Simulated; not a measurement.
# Stability checks on a candidate for K2Pt

It comes from a database structure that was distorted and then relaxed.

Level of theory: DFT PBE, scalar-relativistic, plane waves, PAW. Settings of the last relaxation (3-atom cell): 420 eV, 6×6×6 k points, Gaussian smearing of 0.02 eV, no spin polarisation.

```
CELL_PARAMETERS angstrom
0.00000 3.83573 3.83573
3.83573 0.00000 3.83573
3.83573 3.83573 0.00000
ATOMIC_POSITIONS crystal
K 0.25000 0.25000 0.25000
K 0.75000 0.75000 0.75000
Pt 0.00000 0.00000 0.00000
```

Formation energies are uncorrected and refer to the elements' standard structures at the same level.

Question: These tests were run: energy against the elements; phonons on a 2×2×2 q mesh. What do they show?

Answer:

| test | result |
| --- | --- |
| energy against the elements | +0.010 eV/atom |
| phonons on a 2×2×2 q mesh | no imaginary mode on the mesh |

It fails none of these tests outright. Competing phases weren't compared here. Undecided within the accuracy: energy against the elements.

The end has R-3m (No. 166) at a tolerance of 0.01 Å; the cell shown is made exact in the group found at 0.02 Å. Spin–orbit coupling, which can matter for Pt, is left out. The run for the phonons used a 6×6×6 k mesh.

Wall time of the runs, where recorded: PBE single point (3 atoms), 7.9 s; PBE cell relaxation (2 runs, 3 atoms), 47 to 67 s each; PBE phonon run, 16 min. They ran on one thread of Intel Xeon at 2.5 GHz (Skylake/Cascade Lake). The times give a sense of scale, and aren't a controlled comparison. The hosts were shared, so the times are rough. The program was a development build.
